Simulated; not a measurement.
MgGeN$_{2}$ in space group Pna2_1 (No. 33; Mg on 4a, Ge on 4a, N on 4a, N on 4a) under volume change, DFT-PBEsol with PAW potentials, shape and atoms relaxed at each volume.

```csv
V (Å³/atom),E − E(relaxed) (meV/atom),P (GPa),gap on the k-mesh (eV)
10.731,54.0,17.65,3.36
11.085,22.7,10.85,3.15
11.439,5.4,5.01,2.94
11.792,0.0,0.00,2.74
12.146,4.9,-4.29,2.54
12.500,18.5,-7.95,2.35
12.854,39.6,-11.08,2.17
```

Q: What does a third-order Birch–Murnaghan fit give for V₀, B₀ and B′?

A: V₀ = 11.79 Å³/atom, B₀ = 154 GPa, B′ = 4.1.

Q: How does the gap respond to pressure near equilibrium?

A: dE_g/d ln V ≈ -6.6 eV, so dE_g/dP = −(dE_g/d ln V)/B₀ ≈ 43 meV/GPa (for the gap sampled on this mesh).

Symmetry was held in the PBEsol relaxation. Spin–orbit coupling is left out wherever it is not named.

Potentials: the later of the program's two PAW sets.
